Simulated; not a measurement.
C (R-3m), relaxed with r²SCAN+D4 (plane waves, PAW): a = 2.4530 Å, b = 2.4530 Å, c = 20.9032 Å, α = 90.00°, β = 90.00°, γ = 120.00°.

Question: The same phase is relaxed and computed with LDA in the same code. What is the cell now?

Answer: a = 2.4447 Å, b = 2.4447 Å, c = 20.8191 Å, α = 90.00°, β = 90.00°, γ = 120.00°.

Not the usual ambient phase: C, R-3m (C on 6c, C on 6c). Weakly bound layers, chains or molecules computed without a dispersion correction, so cells and soft constants are ill determined: C, R-3m (C on 6c, C on 6c) with LDA. All cells were relaxed under the symmetry of their starts (and spin orders); stability against distortions was not tested throughout.

Potentials: the later of the program's two PAW sets.

The program is a plane-wave DFT code.
